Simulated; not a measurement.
A starting guess for SrAg5:

```yaml
crystal:
  lattice:
    - [5.64400, 0.00000, 0.00000]
    - [-2.82200, 4.88785, 0.00000]
    - [0.00000, 0.00000, 4.63100]
  atoms:
    - { symbol: Ag, position: [0.50000, 0.00000, 0.50000] }
    - { symbol: Ag, position: [0.50000, 0.50000, 0.50000] }
    - { symbol: Ag, position: [0.00000, 0.50000, 0.50000] }
    - { symbol: Sr, position: [0.00000, 0.00000, 0.00000] }
    - { symbol: Ag, position: [0.33333, 0.66667, 0.00000] }
    - { symbol: Ag, position: [0.66667, 0.33333, 0.00000] }
```

Q: What pressure does plane-wave PAW r²SCAN find here?

A: 1.0 GPa.

Q: Cell and atoms are relaxed under the start's symmetry. What changes?

A: The volume grows by 1.6 % and the energy changes by -2 meV/atom; space group P6/mmm. Structure at the end of this first relaxation, on a coarse k-mesh:
```yaml
crystal:
  lattice:
    - [5.71029, 0.00000, 0.00000]
    - [-2.85514, 4.94525, 0.00000]
    - [0.00000, 0.00000, 4.59650]
  atoms:
    - { symbol: Ag, position: [0.50000, 0.00000, 0.50000] }
    - { symbol: Ag, position: [0.50000, 0.50000, 0.50000] }
    - { symbol: Ag, position: [0.00000, 0.50000, 0.50000] }
    - { symbol: Sr, position: [0.00000, 0.00000, 0.00000] }
    - { symbol: Ag, position: [0.33333, 0.66667, 0.00000] }
    - { symbol: Ag, position: [0.66667, 0.33333, 0.00000] }
```

The workflow started from an entry of the Crystallography Open Database (COD). Its standing as an ambient phase is unchecked. The r²SCAN relaxation kept the symmetry of its start; its stability against distortions is not shown here. No spin polarisation was allowed.

Potentials: the later of the program's two PAW sets.
